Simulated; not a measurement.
RuS2, one structure, two calculations

Cell: an entry of the Crystallography Open Database (COD) whose atoms were relaxed with PBE, the cell held.

Space group Pa-3 (No. 205); a = 5.6106 Å.

| site | Wyckoff | site symmetry | x | y | z |
| --- | --- | --- | --- | --- | --- |
| Ru | 4a | .-3. | 0.0000 | 0.0000 | 0.0000 |
| S | 8c | .3. | 0.3868 | 0.3868 | 0.3868 |

One atom of each set is listed.

First run. Computed with an electronic-structure code: DFT, PBE, plane waves and PAW, scalar-relativistic, collinear spin, 420 eV cutoff, Γ-centred 5×5×5 k-points, Fermi–Dirac smearing 0.02 eV. Start moments as typed (μB): 2 on each Ru, none on the rest.

| site | V_zz (10²¹ V/m²) | η |
| --- | --- | --- |
| Ru | -4.89 | 0.00 |
| S | 14.43 | 0.00 |

Second run. The same atoms and settings, except that the cutoff is 350 eV.

Task: What does the second run give?

Result: 

| site | V_zz | η | change of V_zz |
| --- | --- | --- | --- |
| Ru | -4.88 | 0.00 | +0.01 |
| S | 14.44 | 0.00 | +0.01 |

No V_zz moves by more than 0.02.

Without spin–orbit coupling (the program notes it for Ru) the gradients can shift by some per cent, and by up to a factor of two, as the program warns. With these PAW files V_zz is typically within 2 to 3 % of all-electron values, but misses above 10 % occur on Ru. The start moments die out, and the run ends without spin.

Cost: of two timed runs behind this (inputs of 12 atoms), the shorter needed 49 s of wall time and the longer 2.2 min, on one thread of Arm Neoverse N1. Launch command: `dft run input.yaml --threads 1 --pin off --max-ram 3072MiB --backend cpu --events-out ev --progress --plain --runs-dir out`. The hosts were shared, so the times are rough. The program was a development build.
